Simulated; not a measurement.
Rigid (111) slab of Cu, space group Fm-3m (No. 225):

```
Cu
1.0
     2.51968    0.00000    0.00000
    -1.25984    2.18211    0.00000
     0.00000    0.00000   23.17194
Cu
4
Direct
  0.66667 0.33333 0.36682
  0.33333 0.66667 0.45561
  0.00000 0.00000 0.54327
  0.66667 0.33333 0.63083
```

All numbers below come from DFT PBEsol, scalar-relativistic, plane waves, PAW. Settings: cutoff 420 eV, Γ-centred mesh 12×12×1 on the computed 5-atom cell, Gaussian smearing of 0.10 eV; no spin polarisation. The cell repeats along c with a dipole correction in the vacuum.

An adatom of F is held over the places (i/3, j/3) of the 1×1 surface cell, counted from the highest atom (Cu), and only its height relaxes; one adatom per 5.5 Å². This grid misses the bridge places.

Heights over the highest slab atom in Å:

| i | j=0 | j=1 | j=2 |
| --- | --- | --- | --- |
| 0 | 1.76 | 1.55 | 1.55 |
| 1 | 1.55 | 1.55 | 1.34 |
| 2 | 1.55 | 1.33 | 1.55 |

Problem. Among these places, where is the adatom most and least stable, and how far apart in energy?

Solution. Lowest at (i, j) = (2, 1); highest at (0, 0), 0.74 eV above. All energies in eV:

| i | j=0 | j=1 | j=2 |
| --- | --- | --- | --- |
| 0 | 0.74 | 0.45 | 0.45 |
| 1 | 0.45 | 0.45 | 0.05 |
| 2 | 0.45 | 0.00 | 0.45 |

Spin polarisation was left out, and a magnetic state may lie lower.

Wall time of the runs, where recorded: PBEsol cell relaxation, 2.3 s on 4 threads; PBEsol relaxation (5 runs, 4 to 5 atoms), 15 s to 3 min each on 2 threads. They ran on various Intel Xeon processors. The times give a sense of scale, and aren't a controlled comparison. The hosts were shared, so the times are rough. The program was a development build.
